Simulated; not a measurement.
Level of theory: DFT PBE, scalar-relativistic, plane waves, PAW. All cells share a 420 eV cutoff and Γ-centred k meshes spaced at most about 0.3 Å⁻¹ (about 0.25 or finer for metals, 2π included). No spin polarisation.

These are static total energies at zero pressure.

Question: Order these relaxed structures of NaMg₂Si₂ by energy, lowest first, with the energy over the lowest of them.
A.

```xyz
5
Lattice="3.8036 0.0000 0.0000 0.0000 3.8036 0.0000 0.0000 0.0000 9.8257" Properties=species:S:1:pos:R:3 pbc="T T T"
Na    0.0000    0.0000    4.9129
Mg    0.0000    0.0000    8.2853
Mg    0.0000    0.0000    1.5405
Si    1.9018    1.9018    8.6524
Si    1.9018    1.9018    1.1733
```

B.

```xyz
5
Lattice="4.7226 0.0000 0.0000 -2.3613 4.0899 0.0000 0.0000 0.0000 5.7369" Properties=species:S:1:pos:R:3 pbc="T T T"
Na    0.0000    0.0000    0.0000
Mg    0.0000    2.7266    3.9126
Mg    2.3613    1.3633    1.8243
Si    2.3613    1.3633    4.5447
Si    0.0000    2.7266    1.1923
```

C.

```xyz
5
Lattice="5.3306 0.0000 0.0000 -2.6653 4.6164 0.0000 0.0000 0.0000 5.2059" Properties=species:S:1:pos:R:3 pbc="T T T"
Na    0.0000    0.0000    2.6030
Mg    0.0000    3.0776    2.6030
Mg    2.6653    1.5388    2.6030
Si    0.0000    3.0776    0.0000
Si    2.6653    1.5388    0.0000
```

Answer: B (0 meV/atom), A (136 meV/atom), C (353 meV/atom). Forms: B P-3m1; A P4/mmm; C P6/mmm. Counting Si atoms around Mg and Na (those within 1.25 times the shortest such distance or 1.15 times the sum of covalent radii; the shortest distance is added where it exceeds 1.18 times the sum of covalent radii): B has Na 6, Mg 5; A has Na 8 from 4.6 Å, Mg 4; C has Na 12 from 4.0 Å, Mg 2. A holds Si–Si pairs (shortest 2.35 Å) (bonds between like non-metal atoms; other contacts aren't counted). All come from invented guesses. Even the lowest of the cells shown lies +0.21 eV/atom against the elements.

Cells relaxed within their symmetry can be saddle points. Some candidate types were left out of the draw beforehand, so a known form may be missing.
